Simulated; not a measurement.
An input:

Input:
```yaml
crystal:
  lattice:
    - [2.8743665398, 0.0, 0.0]
    - [-1.4371832699, 2.4892744432, 0.0]
    - [0.0, 0.0, 4.7635275908]
  atoms:
    - { symbol: Ag, position: [0.3333333333, 0.6666666667, 0.25] }
    - { symbol: Ag, position: [0.6666666667, 0.3333333333, 0.75] }
kpoints:
  mp_grid: { grid: [16, 16, 9] }
hamiltonian:
  xc: r2scan
  dispersion: d4
  pseudopotentials: { kind: paw }
scf:
  occupations: { method: gaussian, width: 0.1 }
relax:
  f_tol: 0.01
  max_steps: 60
  cell: { stress_tol: 0.015 }
output: { eigenvalues: true }
```

Task: How many symmetry operations and irreducible k-points will the run report?

Result: 24 operations, 150 of 2304 k-points.

Task: With a cutoff of 500 eV, how many plane waves at Γ?

Result: 881.

It took roughly 80 core-seconds on shared server cores.

Space group P6_3/mmc (hcp (Mg type)). The workflow started from a Materials Project entry (that database holds measured and hypothetical structures alike); the Crystallography Open Database files this formula in space group No. 194, but the cells were not matched. It is not the phase usual at ambient conditions (space group No. 225). Symmetry was held in the r²SCAN+D4 relaxation; its stability against distortions is not shown here. The run is not spin-polarised. The pairwise dispersion correction was not fitted to metals.

Potentials: the later of the program's two PAW sets.

The program is a plane-wave DFT code.
